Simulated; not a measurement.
GdRh:
```cif
data_GdRh
_chemical_formula_sum 'Gd1 Rh1'
_space_group_name_H-M_alt 'P 1'
_space_group_IT_number 1
_cell_length_a 3.44761
_cell_length_b 3.44761
_cell_length_c 3.44761
_cell_angle_alpha 90.000
_cell_angle_beta 90.000
_cell_angle_gamma 90.000
loop_
_space_group_symop_operation_xyz
  'x, y, z'
loop_
_atom_site_label
_atom_site_type_symbol
_atom_site_fract_x
_atom_site_fract_y
_atom_site_fract_z
_atom_site_occupancy
Gd1 Gd 0.00000 0.00000 0.00000 1
Rh1 Rh 0.50000 0.50000 0.50000 1
```
Starting moments (μB, in the order of the atoms Gd Rh): 7.3 -0.4.

Relaxed with r²SCAN.

Task: Tabulate the valence density and the electron localisation function along the shortest Rh–Rh contact (3.45 Å), DFT-r²SCAN with PAW potentials.

Result: 

| distance from Rh (Å) | density (e/Å³) | ELF |
|---|---|---|
| 0.34 | 10.26 | 0.75 |
| 0.52 | 6.36 | 0.69 |
| 0.69 | 3.25 | 0.55 |
| 0.86 | 1.29 | 0.34 |
| 1.03 | 0.55 | 0.21 |
| 1.21 | 0.31 | 0.21 |
| 1.38 | 0.22 | 0.28 |
| 1.55 | 0.18 | 0.37 |
| 1.72 | 0.17 | 0.41 |
| 1.90 | 0.18 | 0.37 |
| 2.07 | 0.22 | 0.28 |
| 2.24 | 0.31 | 0.21 |
| 2.41 | 0.55 | 0.21 |
| 2.59 | 1.29 | 0.34 |
| 2.76 | 3.25 | 0.55 |
| 2.93 | 6.36 | 0.69 |
| 3.10 | 10.26 | 0.75 |

The density is the valence pseudo-density with augmentation charge, so density and ELF within about 1 Å of a nucleus are not all-electron values.

Space group Pm-3m (CsCl type). The workflow started from an entry of the Crystallography Open Database (COD). Its standing as an ambient phase is unchecked. The cell was relaxed with r²SCAN under the symmetry of its start; whether a distortion lowers the energy is not shown. In the final state the Gd moments are parallel to one another and Rh carries a small opposed moment; this is not a proven ground state. Caveat: open 4f shells can settle in a state that is not the lowest. Other orbital occupations within this spin state were not tried. No Hubbard U is applied. Spin–orbit coupling is left out wherever it is not named.

Potentials: the later of the program's two PAW sets.
